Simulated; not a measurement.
VN (rock salt, Fm-3m) at seven volumes, LDA (plane waves, PAW), scaled uniformly. One row is withheld.

```csv
V (Å³/atom),P (GPa)
7.516,42.27
7.764,?
8.011,11.89
8.259,-0.03
8.507,-10.19
8.755,-18.85
9.002,-26.23
```

Fit the shown pressures and predict the withheld one.

P = (3/2)B₀(x^(7/2) − x^(5/2))[1 + (3/4)(B′ − 4)(x − 1)] with x = (V₀/V)^(2/3). Least squares on the six rows gives V₀ = 8.258 Å³/atom, B₀ = 366 GPa, B′ = 4.31. At V = 7.764, x = 1.0420 and P = 25.79 GPa. The run itself gave 25.87 GPa.

Symmetry was held in the LDA relaxation; of distortions, only those at the zone centre were tested. The run is not spin-polarised.

Potentials: the earlier of the program's two PAW sets. The files were generated under PBE; for other functionals the program regenerates the frozen cores, and for LDA and PBEsol the local potential too.
